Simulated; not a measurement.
ZrTa:
```xyz
2
Lattice="2.8489 0.0000 0.0000 0.0000 2.8489 0.0000 0.0000 0.0000 4.8572" Properties=species:S:1:pos:R:3 pbc="T T T"
Ta     0.0000     0.0000     0.0000
Zr     1.4245     1.4245     2.4286
```

Relaxed with PBEsol. Special points in fractions of this cell's reciprocal vectors: Γ (0.000, 0.000, 0.000); X (0.000, 0.500, 0.000); M (0.500, 0.500, 0.000); Z (0.000, 0.000, 0.500); R (0.000, 0.500, 0.500); A (0.500, 0.500, 0.500).

### Question
List the band energies nearest the Fermi level at these points for the unnamed program at the PBEsol with spin–orbit coupling level (PAW).

### Answer
In eV from the Fermi level; about four levels below and three above (degenerate sets whole), none deeper than 8.9 eV; points with the same levels are listed once.

| k | below | above |
|---|---|---|
| Γ | -2.60 -2.60 -0.49 -0.49 | 1.55 1.55 1.59 1.59 |
| X | -0.41 -0.41 -0.20 -0.20 | 2.35 2.35 2.92 2.92 |
| M | -2.71 -2.71 -2.63 -2.63 | 4.03 4.03 4.73 4.73 |
| Z | -1.42 -1.42 -0.24 -0.24 | 0.17 0.17 3.18 3.18 |
| R | -0.65 -0.65 -0.06 -0.06 | 0.99 0.99 1.79 1.79 |
| A | -0.55 -0.55 -0.30 -0.30 | 1.52 1.52 2.77 2.77 |

Space group P4/mmm (L1₀ or tetragonal B2). The start of the workflow was typed in or built on a structure type; neither database checked (COD, Materials Project) lists it. Whether it is the stable phase at ambient conditions was not checked. The cell was relaxed with PBEsol under the symmetry of its start. At this level the phase is mechanically unstable. The run is not spin-polarised. Its formation energy is positive at this level, so the cell may be metastable or incomplete.

Potentials: the earlier of the program's two PAW sets. The files were generated under PBE; for other functionals the program regenerates the frozen cores, and for LDA and PBEsol the local potential too.
